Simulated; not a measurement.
A geometry of C away from equilibrium: step 3 of the relaxation of a relaxed C cell, doubled along one cell vector, shaken by Gaussian noise of σ = 0.08 Å a coordinate. These are r2SCAN (plane waves to 500 eV, PAW, scalar-relativistic) values and carry that method's errors. Γ-centred k-mesh 10×10×3 on the run's cell (coarser than for final values), Fermi–Dirac smearing 0.05 eV.

```xyz
8
Lattice="2.5125 0.0121 0.0002 -1.2458 2.1597 0.0151 0.0008 0.0586 8.2764" Properties=species:S:1:pos:R:3 pbc="T T T"
C     -0.0294     1.4753     0.2390
C     -0.0482     1.5072     4.3914
C      1.2207     0.7678     2.3130
C      1.2135     0.8153     6.4493
C      1.2064     0.7847     3.8675
C      1.2236     0.8177     7.9958
C     -0.0323     1.4808     1.8100
C     -0.0450     1.5248     5.9369
```

### Question
Predict the force on each atom, in eV/Å.

### Answer
| atom | Fx | Fy | Fz |
|---|---|---|---|
| C1 | -0.07 | 0.00 | 0.48 |
| C2 | 0.07 | -0.12 | -0.09 |
| C3 | -0.07 | 0.03 | 0.29 |
| C4 | -0.09 | -0.19 | 0.00 |
| C5 | 0.07 | 0.13 | -0.07 |
| C6 | -0.04 | 0.01 | 0.07 |
| C7 | -0.01 | 0.06 | -0.67 |
| C8 | 0.14 | 0.07 | -0.01 |

### Question
What is the pressure?

### Answer
+2.4 GPa, compression positive.

### Question
How far above the relaxed end point is this geometry?

### Answer
0.01 eV/atom; the path ends in P6₃/mmc (No. 194) (AFLOW prototype A_hP4_194_f (as in C)).

No spin polarisation in the result.
